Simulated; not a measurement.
BeO (wurtzite, P6_3mc) under volume change, r²SCAN (plane waves, PAW), shape and atoms relaxed at each volume.

| V (Å³/atom) | E − E(relaxed) (meV/atom) | P (GPa) | gap on the k-mesh (eV) |
|---|---|---|---|
| 6.230 | 45.2 | 25.31 | 9.64 |
| 6.436 | 19.1 | 15.64 | 9.25 |
| 6.641 | 4.5 | 7.26 | 8.89 |
| 6.847 | 0.0 | 0.00 | 8.55 |
| 7.052 | 4.1 | -6.30 | 8.23 |
| 7.258 | 15.8 | -11.78 | 7.93 |
| 7.463 | 34.0 | -16.54 | 7.64 |

Problem. What does a third-order Birch–Murnaghan fit give for V₀, B₀ and B′?

Solution. V₀ = 6.85 Å³/atom, B₀ = 225 GPa, B′ = 3.7.

Problem. How does the gap respond to pressure near equilibrium?

Solution. dE_g/d ln V ≈ -11.0 eV, so dE_g/dP = −(dE_g/d ln V)/B₀ ≈ 49 meV/GPa (for the gap sampled on this mesh).

The r²SCAN relaxation kept the symmetry of its start; phonons on a q-mesh show no instability.

Potentials: the earlier of the program's two PAW sets. The files were generated under PBE; for other functionals the program regenerates the frozen cores, and for LDA and PBEsol the local potential too.
